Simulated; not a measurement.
Input:

PbSe:
```
CELL_PARAMETERS angstrom
      0.00000     3.10877     3.10877
      3.10877     0.00000     3.10877
      3.10877     3.10877     0.00000
ATOMIC_POSITIONS crystal
  Pb 0.00000 0.00000 0.00000
  Se 0.50000 0.50000 0.50000
```

This is the PBE-relaxed structure.

**Question.** All from PBE (plane waves, PAW), unless another level is named. Give the Bader charges.

**Answer.** Pb +0.89, Se -0.89 e.

Space group Fm-3m (rock salt). The cell was relaxed with PBE under the symmetry of its start; of distortions, only those at the zone centre were tested. Spin–orbit coupling is left out wherever it is not named.

Potentials: the later of the program's two PAW sets.
